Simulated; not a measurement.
## antifluorite-structured Pa2N

Level of theory: DFT, LDA, scalar-relativistic, collinear spin; plane waves to 420 eV with PAW datasets, 10×10×10 k-mesh, Gaussian smearing of 0.05 eV. The datasets are the program's generated set soft_2.

```cif
data_structure
_symmetry_space_group_name_H-M 'Fm-3m'
_symmetry_Int_Tables_number 225
_cell_length_a 5.8546
_cell_length_b 5.8546
_cell_length_c 5.8546
_cell_angle_alpha 90.000
_cell_angle_beta 90.000
_cell_angle_gamma 90.000
_cell_volume 200.68
loop_
_atom_site_label
_atom_site_type_symbol
_atom_site_symmetry_multiplicity
_atom_site_Wyckoff_symbol
_atom_site_fract_x
_atom_site_fract_y
_atom_site_fract_z
_atom_site_occupancy
Pa1 Pa 8 c 0.25000 0.75000 0.75000 1
N1 N 4 a 0.00000 0.00000 0.00000 1
```

The cell came from substitution into a structure type; whether the compound takes it is for experiment to say.

Magnetic state: non-magnetic, site spin moments none.

The cell above was scaled in volume, its shape and atoms being fixed by the lattice's symmetry. Energies are counted from the cell above.

The cell is relaxed to zero pressure at this level.

| V (Å³/atom) | ΔE (meV/atom) | P (GPa) |
| --- | --- | --- |
| 16.05 | 14.3 | 7.2 |
| 16.39 | 3.4 | 3.4 |
| 16.72 | 0.0 | 0.0 |
| 17.06 | 3.4 | -3.1 |
| 17.39 | 12.9 | -5.9 |

Question: What do the points give for the equilibrium volume, the bulk modulus and its pressure derivative (third-order Birch–Murnaghan)?

Answer: V0 = 16.72 Å³/atom, B0 = 163 GPa, B0′ = 4.5.

B0·V0 = 162.7 GPa × 16.72 Å³ = 16.98 eV/atom sets the scale: near the minimum ΔE ≈ ½ B0 V0 x², with x = V/V0 − 1, and a pressure of 1.6 GPa squeezes the volume by about 1 %. At the ends of the curve: x = −4.0 % predicts 13.3 meV/atom and the run gives 14.3; x = +4.0 % predicts 13.9 meV/atom and the run gives 12.9. Compression costs more and expansion less than the parabola says, since the crystal stiffens as it shrinks; B0′ measures that.

No spin–orbit coupling, a notable omission for heavy elements. The run wasn't fully tested for a lower electronic state. The starting moments died out; a magnetic state reached from other starts isn't excluded. The run is a metal.

Time and hardware: 5 of the runs behind this (inputs of 3 atoms) took 8.8 to 19 s of wall time each (median 18 s), on 4 threads (processor not recorded). The program was a development build.
